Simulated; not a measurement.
YThN2: single point, HISS (computed with an electronic-structure code, plane waves, PAW)

```yaml
crystal:
  lattice:
    - [3.59203, 0.00000, 0.00000]
    - [0.00000, 3.59203, 0.00000]
    - [0.00000, 0.00000, 5.01915]
  atoms:
    - { symbol: N, position: [0.00000, 0.00000, 0.50000] }
    - { symbol: N, position: [0.50000, 0.50000, 0.00000] }
    - { symbol: Th, position: [0.50000, 0.50000, 0.50000] }
    - { symbol: Y, position: [0.00000, 0.00000, 0.00000] }
```

Command:

```bash
dft run input.yaml --threads 4 --pin off --max-ram 6144MiB --backend cpu --events-out ev --progress --plain --runs-dir out
```

Input file:

```yaml
crystal:
  lattice:
    - [3.5920273981, 0.0, 0.0]
    - [0.0, 3.5920273981, 0.0]
    - [0.0, 0.0, 5.0191464728]
  atoms:
    - { symbol: "N", position: [0.0, 0.0, 0.5] }
    - { symbol: "N", position: [0.5, 0.5, 0.0] }
    - { symbol: Th, position: [0.5, 0.5, 0.5] }
    - { symbol: "Y", position: [0.0, 0.0, 0.0] }
basis:
  ecutwfc: 420
  ecutrho_ratio: 4
kpoints:
  mp_grid: { grid: [6, 6, 4] }
hamiltonian:
  xc: hiss
scf:
  occupations: { method: gaussian, width: 0.05 }
  n_extra_bands: 11
  exx: { singularity: none }
output:
  forces: true
  stress: true
  eigenvalues: true
  populations: true
  hubbard: { sites: [{ species: Th, l: f }] }
  dos: { projected: true, de: 0.02 }
  write_density: true
  write_potential: true
  elf: true
  volumetric_format: npy
```

Output (shortened):

```
Th: projections on atomic orbitals take those of the free atom [Xe 4f14 5d10] 5f0 6s2 6p6 6d2 7s2, of charge +0.00 (hamiltonian.pseudopotentials.projection_atoms); the dataset's partial waves leave at most 9.8e-5 of an orbital's norm unspanned inside its sphere
scf.n_extra_bands = 11 over 17 filled bands (N_el = 33.0): the run solves 28 bands
Engine: dft, aarch64-unknown-linux-gnu
Crystal: 4 atoms, lattice volume = 64.760 Å³
Basis set: ecut = 420 eV, 1249 PW (Γ), exchange–correlation on 50×50×72 points (8 copies of the dense FFT grid, shifted against one another)
Bands: 28, of which v1, the nominal top of the filled ones, is band 17 counted from 1 (16 counted from 0)
Symmetry: 16 space group operations
Space group: P4/mmm (ITA 123), of the structure as read, at distance tolerance 4.0e-5 Å
k-points: 30 of 144
[…]
Stability not checked: this state was not tested for a lower state beside it, because the functional holds exact exchange (a hybrid, or Hartree-Fock), whose exchange loop this test does not read (fock_operator; see scf.lower_state_search)
Free energy (F): -17848.439936 eV
Frozen-core exchange: fock
Harris-Foulkes:  -17848.439936 eV  (|F-HF|=2.79e-9)
Internal energy: -17848.437589 eV  (E = F + TS)
E sigma→0 (E₀):  -17848.438762 eV
Entropy (-TS):   -0.002347 eV (-0.587 meV/atom)
Fermi energy:    15.156910 eV
--- Forces (eV/Å), atoms counted from 1 ---
  atom   1  N     -0.00000000    -0.00000000     0.00000000
  atom   2  N      0.00000000     0.00000000     0.00000000
  atom   3  Th     0.00000000    -0.00000000     0.00000000
  atom   4  Y     -0.00000000     0.00000000     0.00000000
--- Stress (GPa, compression-positive) ---
       -4.262516       0.000000       0.000000
        0.000000      -4.262516       0.000000
        0.000000       0.000000      -1.519308
  P = ⅓ Tr σ = -3.3481 GPa (-33.481 kbar)
--- Löwdin populations: 4 sites ---
  site symbol       q [e]
     0      N      5.7163
     1      N      5.8041
     2     Th     11.2919
     3      Y     10.0675
  spilling = 0.003642 (of n_electrons = 33.000000)
--- Occupation matrices: 1 shell (Löwdin-built; ε = 2.00e-2, provisional) ---
  Th2 f_5F: site group D4h (4/mmm)
  Th2 f_5F -      Tr n = 0.2576  λ = 0.010 0.023 0.026 0.026 0.056 0.056 0.061  [4× z(x2-y2) 0.25 (T2u 0.74) Eu(0.50) | 3× z3 0.33 (T1u 0.99) Eu(0.67)]
  Tr n, λ and their labels are of the run-group-symmetrised matrices; stabiliser: 32 of 32 elements of G0×{1,Θ} (closed), max defect 1.7e-16 at τ = 4.2e-3
```

In short: gap on the mesh zero (metallic on this mesh); pressure -3.3 GPa; diagonal stress -4.3, -4.3, -1.5 GPa.

Time: 39 s on 4 threads of Arm Neoverse V2, on a shared host, peak memory 2.9 GiB.

Caveats: exact exchange suits metals badly: it thins the states at the Fermi level; filled bands differ between k-points; its cell was relaxed in this study with PBE, without a dispersion term; spin–orbit coupling is left out; stress loosely converged; the mesh of this hybrid run is coarse for a metal; the structure was taken from the Materials Project database, whose cells are computed, and wasn't matched to a measured crystal.
